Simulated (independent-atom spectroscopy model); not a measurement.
Calculated for a thin film: kinematic factor at the mean atomic weight, Rutherford cross section in the laboratory frame with L'Ecuyer screening, area = atoms × cross section. Energy loss, isotope splitting and nuclear resonances are left out, resolution is ideal, and atoms about as light as the ion give no peak. Conditions: 0.2 MeV ¹H ions, scattering angle 165°.

Question: Which composition gives this spectrum?

```
energy (keV)  relative intensity
       143.7                 1.5
       172.7                 4.6
       195.6               100.0
```

In this model the signal per atom, relative to the largest, is 0.00738 for the peak at 143.7, 0.0348 for the peak at 172.7, 1.00 for the peak at 195.6.

A. Hf₃Al₃C₅
B. Hf₅Al₃C
C. Hf₂Al₄C₅
D. Hf₃Al₄C₆

Answer: D. Assignments: 143.7 C, 172.7 Al, 195.6 Hf. Intensity over signal per atom gives C 1.5/0.00738 ≈ 200, Al 4.6/0.0348 ≈ 130, Hf 100.0/1.00 ≈ 100, in the ratio 6 : 4 : 3.
